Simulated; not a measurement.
PtSe2:
```
CELL_PARAMETERS angstrom
      5.73743     0.00000     0.00000
      0.00000     5.90471     0.00000
      0.00000     0.00000    29.00000
ATOMIC_POSITIONS crystal
  Pt 0.00000 0.00000 0.50000
  Pt 0.50000 0.50000 0.50000
  Se 0.11265 0.37809 0.47416
  Se 0.88735 0.62191 0.52584
  Se 0.38735 0.87809 0.47416
  Se 0.61265 0.12191 0.52584
```
Free-standing layer in the xy plane with vacuum along z and no interaction between images.

Relaxed with PBE. Special points in fractions of this cell's reciprocal vectors: Γ (0.000, 0.000, 0.000); X (0.500, 0.000, 0.000); S (0.500, 0.500, 0.000); Y (0.000, 0.500, 0.000).

List the band energies nearest the valence-band maximum at these points for plane-wave PAW PBE with spin–orbit coupling.

In eV from the valence-band maximum; about four levels below and three above (degenerate sets whole), none deeper than 8.9 eV; points with the same levels are listed once.

```json
[
 {"k": "Γ", "below": "-0.36 -0.36 -0.15 -0.15", "above": "1.67 1.67 1.88 1.88"},
 {"k": "X", "below": "-0.06 -0.06 -0.06 -0.06", "above": "1.64 1.64 1.64 1.64"},
 {"k": "S", "below": "-0.92 -0.92 -0.87 -0.87", "above": "1.95 1.95 2.03 2.03"},
 {"k": "Y", "below": "-0.25 -0.25 -0.25 -0.25", "above": "1.73 1.73 1.73 1.73"}
]
```

Space group P2_1/c (puckered pentagonal (PdSe2)-type). The layer was typed in or built on a layer type; whether it exists free-standing was not checked. The cell was relaxed with PBE under the symmetry of its start; whether a distortion lowers the energy is not shown. No spin polarisation was allowed.

Potentials: the later of the program's two PAW sets.
